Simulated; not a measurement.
The relaxed structure here is a generated cell of PbS: the first start was made by placing the elements on the sites of a structure type, and the end was not matched to a known phase here, so it may be hypothetical. Known forms of PbS include space group No. 225.

The end point of a relaxation of PbS. Space group Fd-3m (No. 227), AFLOW prototype AB_cF16_227_a_b (B32, as in NaTl). These are r2SCAN (plane waves to 500 eV, PAW, scalar-relativistic) values and carry that method's errors.

```xyz
4
Lattice="0.0000 3.6321 3.6321 3.6321 0.0000 3.6321 3.6321 3.6321 0.0000" Properties=species:S:1:pos:R:3 pbc="T T T"
Pb     5.4482     5.4482     5.4482
Pb     3.6321     3.6321     3.6321
S      0.0000     0.0000     0.0000
S      1.8161     1.8161     1.8161
```

```json
{
  "volume_per_atom": "23.96 Å³",
  "density": "8.29 g/cm³",
  "band_gap": "zero (metallic)",
  "Density of states at the Fermi level": "about 0.66 states/eV/atom (0.05 eV Fermi–Dirac broadening, 11×11×11 k-mesh)",
  "shortest_distances": "Pb–S 3.15 Å; Pb–Pb 3.15 Å; S–S 3.15 Å",
  "k-mesh": "11×11×11"
}
```

No spin polarisation in the result.

The run could not lose the symmetry of its start: the end is stationary, and may be a saddle point rather than a minimum.

All atoms sit on sites fixed by symmetry, so only the cell could relax.
